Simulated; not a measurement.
## YRh: electron density at the nuclei under pressure

```
CELL_PARAMETERS angstrom
3.40700 0.00000 0.00000
0.00000 3.40700 0.00000
0.00000 0.00000 3.40700
ATOMIC_POSITIONS crystal
Y 0.50000 0.50000 0.50000
Rh 0.00000 0.00000 0.00000
```

Atom numbers follow the list: Y1, Rh2.

The conventional cell has a = 3.407 Å, b = 3.407 Å, c = 3.407 Å, α = 90.00°, β = 90.00°, γ = 90.00°. Y (atom 1) is surrounded by 8 Rh at 2.95 Å. Rh (atom 2) has 8 Y at 2.95 Å as nearest neighbours.

The cell is COD entry 2310893, as deposited and not checked against the literature; nothing was relaxed.

The calculation used DFT, PBEsol, all-electron PAW with datasets made for the crystal, scalar-relativistic.

The runs use a Γ-centred 11×11×11 k mesh, Fermi–Dirac smearing of 0.05 eV, cutoff 240 eV (chosen by the program for this cell), no spin polarisation.

The contact density is the mean electron density over the nuclear volume; its changes follow the s electrons' response to bonding and compression. Changes below are taken from the unscaled cell, where it is 443232 e/Å³ at Y1, 788707 e/Å³ at Rh2.

Volumes at which the program chose other datasets or cutoffs are left out.

The datasets are made afresh for each cell, so very small changes are uncertain.

Problem. Does compression raise or lower the contact density at Y1?

Solution. It raises it, by 2.10 e/Å³ over the whole range.

Problem. Tabulate the changes with volume.

Solution. 
```
V/V(cell)  P (GPa)  Δρ(0) Y1 (e/Å³)  Δρ(0) Rh2 (e/Å³)
   0.9800     -0.1             0.59              1.73
   0.9900     -1.3             0.34              0.93
   1.0000     -2.5             0.00              0.00
   1.0100     -3.5            -0.28             -0.84
   1.0200     -4.6            -0.56             -1.67
   1.0400     -6.4            -1.08             -3.27
   1.0600     -8.1            -1.51             -4.72
```

Time and hardware: 7 timed runs behind this (inputs of 2 atoms) took 7.3 to 9.8 s of wall time each (median 7.9 s), on one thread of Arm Neoverse V2 or Intel Xeon 6975P-C (Granite Rapids). Launch command: `dft run input.yaml --threads 1 --pin off --max-ram 3072MiB --backend cpu --events-out ev --progress --plain --runs-dir out`. The hosts were shared, so the times are rough. The program was a development build.
